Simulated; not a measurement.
Computed with an electronic-structure code (plane waves, PAW, 600 eV cutoff): PBEsol, scalar-relativistic, no spin polarisation, 8×8×8 k-mesh, Gaussian smearing of 0.05 eV; PAW files: the program's generated set soft_2.

A compound XGa has these computed properties.

```json
{"Space group": "Fd-3m (No. 227)", "Conventional cell": "a = 7.710 Å, b = 7.710 Å, c = 7.710 Å, α = 90.00°, β = 90.00°, γ = 90.00°", "Volume": "28.64 Å³/atom", "Band gap": "zero (metallic)", "Density of states at the Fermi level": "1.3 states/(eV·atom)", "f electrons (orthogonalised atomic orbitals)": "X 0.46", "Formation energy from the elements (0 K, uncorrected)": "0.11 eV/atom (unstable against the elements)", "Bulk modulus (Birch–Murnaghan)": "44 GPa", "Pressure derivative B0′": "4.2"}
```

Sites: X on 8a, Ga on 8b.

Problem. Which element is X?
A. Th
B. Ac
C. Pa
D. Ra

Solution. B. X is Ac, so the compound is AcGa.

This is a trial structure made by placing the elements on a prototype's sites, so it needn't be the stable form.

No spin–orbit coupling, a notable omission for heavy elements.

Cost: 5 of the runs behind this (PBEsol single point; inputs of 4 atoms) took 4.1 to 21 s of wall time each (median 4.2 s), on 4 threads (processor not recorded). The program was a development build.
